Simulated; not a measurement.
A starting guess for SiO2:

```yaml
crystal:
  lattice:
    - [4.91400, 0.00000, 0.00000]
    - [-2.45700, 4.25565, 0.00000]
    - [0.00000, 0.00000, 5.40600]
  atoms:
    - { symbol: Si, position: [0.46990, 0.00000, 0.83333] }
    - { symbol: Si, position: [0.00000, 0.46990, 0.16667] }
    - { symbol: Si, position: [0.53010, 0.53010, 0.50000] }
    - { symbol: O, position: [0.41300, 0.26680, 0.71400] }
    - { symbol: O, position: [0.73320, 0.14620, 0.04734] }
    - { symbol: O, position: [0.85380, 0.58700, 0.38067] }
    - { symbol: O, position: [0.14620, 0.73320, 0.95266] }
    - { symbol: O, position: [0.26680, 0.41300, 0.28600] }
    - { symbol: O, position: [0.58700, 0.85380, 0.61933] }
```

Problem. What pressure and largest force component does the unnamed program at the PBEsol level (PAW) find here?

Solution. 4.3 GPa and 0.24 eV/Å.

Problem. Cell and atoms are relaxed under the start's symmetry. What changes?

Solution. The volume grows by 2.0 % and the energy changes by -4 meV/atom; space group P3_121. Structure at the end of this relaxation, on a 6×6×5 k-mesh:
```yaml
crystal:
  lattice:
    - [4.94764, 0.00000, 0.00000]
    - [-2.47382, 4.28479, 0.00000]
    - [0.00000, 0.00000, 5.44056]
  atoms:
    - { symbol: Si, position: [0.47030, 0.00000, 0.83333] }
    - { symbol: Si, position: [0.00000, 0.47030, 0.16667] }
    - { symbol: Si, position: [0.52970, 0.52970, 0.50000] }
    - { symbol: O, position: [0.41252, 0.26702, 0.71454] }
    - { symbol: O, position: [0.73298, 0.14550, 0.04787] }
    - { symbol: O, position: [0.85450, 0.58748, 0.38121] }
    - { symbol: O, position: [0.14550, 0.73298, 0.95213] }
    - { symbol: O, position: [0.26702, 0.41252, 0.28546] }
    - { symbol: O, position: [0.58748, 0.85450, 0.61879] }
```

Symmetry was held in the PBEsol relaxation.

Potentials: the later of the program's two PAW sets.
